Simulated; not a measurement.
SiO2 (rutile, space group No. 136) at seven volumes, DFT-PBEsol with PAW potentials, shape and atoms relaxed at each. One row is withheld.

```tsv
V (Å³/atom)	P (GPa)	gap on the k-mesh (eV)
7.148	?	?
7.384	20.59	6.36
7.619	9.36	5.83
7.855	-0.02	5.35
8.090	-7.75	4.92
8.326	-13.97	4.55
8.562	-18.74	4.23
```

### Question
Fit the shown pressures and predict the withheld one.

### Answer
P = (3/2)B₀(x^(7/2) − x^(5/2))[1 + (3/4)(B′ − 4)(x − 1)] with x = (V₀/V)^(2/3). Least squares on the six rows gives V₀ = 7.853 Å³/atom, B₀ = 281 GPa, B′ = 5.84. At V = 7.148, x = 1.0647 and P = 34.76 GPa. The run itself gave 33.91 GPa.

### Question
Do the same for the gap.

### Answer
A parabola in y = ln(V/V₀) gives E_g = 5.35 + (-15.0)y + (23)y² eV; at y = -0.0941 that is 6.97 eV. The run gave 6.64 eV, so one smooth curve does not hold; the edges may move to other bands or points.

Space group P4_2/mnm (rutile). This is a known high-pressure phase of the composition, computed here at zero temperature, under compression and tension. The cell was relaxed with PBEsol under the symmetry of its start; its stability against distortions is not shown here.

Potentials: the later of the program's two PAW sets.
